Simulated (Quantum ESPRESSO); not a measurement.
# Kohn-Sham bands of SiC (wurtzite)

```yaml
crystal:
  lattice:
    - [3.07351, 0.00000, 0.00000]
    - [-1.53676, 2.66174, 0.00000]
    - [0.00000, 0.00000, 5.04525]
  atoms:
    - { symbol: Si, position: [0.33333, 0.66667, 0.49960] }
    - { symbol: Si, position: [0.66667, 0.33333, 0.99960] }
    - { symbol: C, position: [0.33333, 0.66667, 0.87540] }
    - { symbol: C, position: [0.66667, 0.33333, 0.37540] }
```

Cell from Materials Project (mp-7140), symmetrised, no further relaxation. COD (Crystallography Open Database) has the formula in 5 space groups, this one among them (matched by group alone). Level: PBEsol, no spin polarisation, no spin-orbit coupling; pw.x of Quantum ESPRESSO at 66 Ry with PseudoDojo potentials, 6×6×6 k-points, Wannier90. Density: 12×12×6 mesh, cold smearing 0.01 Ry.

The lattice is scaled uniformly by ε, fractional positions fixed (axis ratios and free coordinates are held, so this isn't the response to pressure); Kohn-Sham values from pw.x, the row at -2.0 % withheld:

```json
[
 {"ε (%)": "-4.0", "gap (eV)": "1.886", "width of the top valence group (eV)": "9.533", "direct gap at Γ (eV)": "5.815", "direct gap at K (eV)": "6.177"},
 {"ε (%)": "-2.0", "gap (eV)": "?", "width of the top valence group (eV)": "?", "direct gap at Γ (eV)": "?", "direct gap at K (eV)": "?"},
 {"ε (%)": "0.0", "gap (eV)": "2.117", "width of the top valence group (eV)": "8.787", "direct gap at Γ (eV)": "4.750", "direct gap at K (eV)": "6.002"},
 {"ε (%)": "2.0", "gap (eV)": "2.220", "width of the top valence group (eV)": "8.448", "direct gap at Γ (eV)": "4.263", "direct gap at K (eV)": "5.916"},
 {"ε (%)": "4.0", "gap (eV)": "2.314", "width of the top valence group (eV)": "8.132", "direct gap at Γ (eV)": "3.803", "direct gap at K (eV)": "5.830"}
]
```

Problem. Fit y = y₀ + bε + cε² to the rows at -4.0, 0 and 4.0 %, check it on the fourth row, and predict the withheld one.

Solution. 
- gap (eV): b = (2.314 − 1.886)/8 = 0.0535, c = (2.314 + 1.886 − 2×2.117)/32 = -0.00106. Check at 2.0 %: 2.220 for 2.220. Prediction 2.006; the run gives 2.006.
- width of the top valence group (eV): b = (8.132 − 9.533)/8 = -0.1751, c = (8.132 + 9.533 − 2×8.787)/32 = 0.00284. Check at 2.0 %: 8.448 for 8.448. Prediction 9.149; the run gives 9.147.
- direct gap at Γ (eV): b = (3.803 − 5.815)/8 = -0.2515, c = (3.803 + 5.815 − 2×4.750)/32 = 0.00369. Check at 2.0 %: 4.262 for 4.263. Prediction 5.268; the run gives 5.268.
- direct gap at K (eV): b = (5.830 − 6.177)/8 = -0.0434, c = (5.830 + 6.177 − 2×6.002)/32 = 0.00009. Check at 2.0 %: 5.916 for 5.916. Prediction 6.089; the run gives 6.088.
